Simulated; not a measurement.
Two-dimensional Cu, first-principles data

Cu:
```
Cu
1.0
    2.42955     0.00000     0.00000
   -1.21478     2.10405     0.00000
    0.00000     0.00000    26.00000
Cu
1
Direct
  0.00000   0.00000   0.50000
```
The layer is periodic in x and y and isolated along z.

Method: plane-wave PAW PBE. Lattice and atoms are relaxed at this level; other levels are named.

### Structure

```json
{
 "In-plane lattice": "a = 2.430 Å",
 "distance_between_the_outermost_nuclei": "0.00 Å"
}
```

### Electronic structure

```json
{
  "electronic_character": "metallic",
  "work_function": "4.88 eV"
}
```

Space group P6/mmm (flat triangular-type). The layer was typed in or built on a layer type; whether it exists free-standing was not checked. It is flat by the symmetry kept. The cell was relaxed with PBE under the symmetry of its start; its stability against distortions is not shown here. No spin polarisation was allowed.

Potentials: the later of the program's two PAW sets.
